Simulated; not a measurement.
FeAs2:
```
FeAs2
1.0
    5.30337     0.00000     0.00000
    0.00000     5.98870     0.00000
    0.00000     0.00000     2.88665
Fe As
2 4
Direct
  0.00000   0.00000   0.00000
  0.50000   0.50000   0.50000
  0.17902   0.36104   0.00000
  0.82098   0.63896   0.00000
  0.67902   0.13896   0.50000
  0.32098   0.86104   0.50000
```

Relaxed with PBE. Special points in fractions of this cell's reciprocal vectors: Γ (0.000, 0.000, 0.000); X (0.500, 0.000, 0.000); S (0.500, 0.500, 0.000); Y (0.000, 0.500, 0.000); Z (0.000, 0.000, 0.500); U (0.500, 0.000, 0.500); R (0.500, 0.500, 0.500); T (0.000, 0.500, 0.500).

**Question.** List the band energies nearest the valence-band maximum at these points for DFT-PBE with PAW potentials.

**Answer.** In eV from the valence-band maximum; about four levels below and three above (degenerate sets whole), none deeper than 8.9 eV; points with the same levels are listed once.

| k | below | above |
|---|---|---|
| Γ | -0.56 -0.21 -0.17 -0.13 | 1.63 2.50 4.15 |
| X | -0.58 -0.58 -0.22 -0.22 | 3.15 3.15 3.68 3.68 |
| S | -1.04 -1.04 -0.17 -0.17 | 1.39 1.39 4.27 4.27 |
| Y | -0.25 -0.25 -0.23 -0.23 | 2.44 2.44 2.93 2.93 |
| Z | -0.97 -0.97 -0.33 -0.33 | 0.58 0.58 1.91 1.91 |
| U | -0.91 -0.91 -0.44 -0.44 | 0.84 0.84 1.77 1.77 |
| R | -0.83 -0.83 -0.01 -0.01 | 0.61 0.61 2.50 2.50 |
| T | -0.96 -0.96 -0.43 -0.43 | 0.55 0.55 0.92 0.92 |

Space group Pnnm. The first step of the workflow began from a Materials Project structure, measured or hypothetical; the Crystallography Open Database files this formula in space group No. 58, but the cells were not matched. Its standing as an ambient phase is unchecked. The PBE relaxation kept the symmetry of its start; its stability against distortions is not shown here. No spin polarisation was allowed. Spin–orbit coupling is left out wherever it is not named.

Potentials: the later of the program's two PAW sets.
